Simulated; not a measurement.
Al₄C₃ in space group R-3m (No. 166; Al on 6c, Al on 6c, C on 6c, C on 3a) is relaxed with PBE (plane waves, PAW). What lattice parameters of the conventional cell result?

a = 3.355 Å, c = 25.122 Å.

Give the free coordinates with the occupied sites.

In one choice of origin and axes:

```tsv
atom	site	symmetry	x	y	z
Al	6c	3m	0.0000	0.0000	0.1299
Al	6c	3m	0.0000	0.0000	0.2935
C	6c	3m	0.0000	0.0000	0.2168
C	3a	-3m	0.0000	0.0000	0.0000
```

Is it a metal or does it have a gap at this level?

A gap of 1.33 eV, indirect.

The first step of the workflow began from a Materials Project structure, measured or hypothetical; the Crystallography Open Database files this formula in space group No. 166, but the cells were not matched. Its standing as an ambient phase is unchecked. The cell was relaxed with PBE under the symmetry of its start; its stability against distortions is not shown here.

Potentials: the later of the program's two PAW sets.
